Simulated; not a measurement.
Starting cell, CoPdO2 (delafossite type, space group R-3m):

```yaml
crystal:
  lattice:
    - [1.40743, 0.81258, 5.87743]
    - [-1.40743, 0.81258, 5.87743]
    - [0.00000, -1.62516, 5.87743]
  atoms:
    - { symbol: Pd, position: [0.00000, 0.00000, 0.00000] }
    - { symbol: Co, position: [0.50000, 0.50000, 0.50000] }
    - { symbol: O, position: [0.11259, 0.11259, 0.11259] }
    - { symbol: O, position: [0.88741, 0.88741, 0.88741] }
```

In each cell atom 3 (O, nearest neighbour Co at 1.884 Å; its periodic images, 2.8 Å or more away, move with it) moves by s·(0.000, 0.863, 0.506) (towards the nearest neighbour), the rest being held.

Level of theory: PBEsol (plane waves to 420 eV, PAW, scalar-relativistic). k mesh 13×13×13 (Γ-centred), Fermi-Dirac smearing 0.05 eV. E stands for the smeared free energy. With partly filled bands, energies and forces of such displacements shift with the k mesh and the smearing. CoPdO2 is run without spin polarisation and with no Hubbard U. CoPdO2 was placed on the delafossite prototype, the structure of the known metal PdCoO2. CoPdO2 was relaxed with its symmetry unable to fall. The zero of ΔE is the undisplaced structure. The last digit holds for this mesh only.

```
s (Å)   ΔE (meV/cell)
------  -------------
-0.380          851.4
-0.304          604.9
-0.228          374.6
-0.152          181.8
-0.076           49.3
0.000             0.0
0.076            58.5
0.152           254.5
0.228           626.7
0.304        withheld
0.380          2137.8
```

Fit a polynomial form (powers 2, 3, 4) to the given rows and predict ΔE at s = 0.304.

Least squares on the 10 given rows: ΔE = (9328)·s² + (11630)·s³ + (7139)·s⁴, in meV/cell with s in Å; root-mean-square residual 6.89 meV/cell. At 0.304 the fit gives 1249.8 meV/cell; the calculation gives 1229.5 meV/cell, so the interpolation is off by 20.3 (+1.7 %). The quadratic term alone would give 862.1 meV/cell.

(A displaced cell: forces are minus the slopes of the energy, force constants its curvatures, and phonons follow from these.)
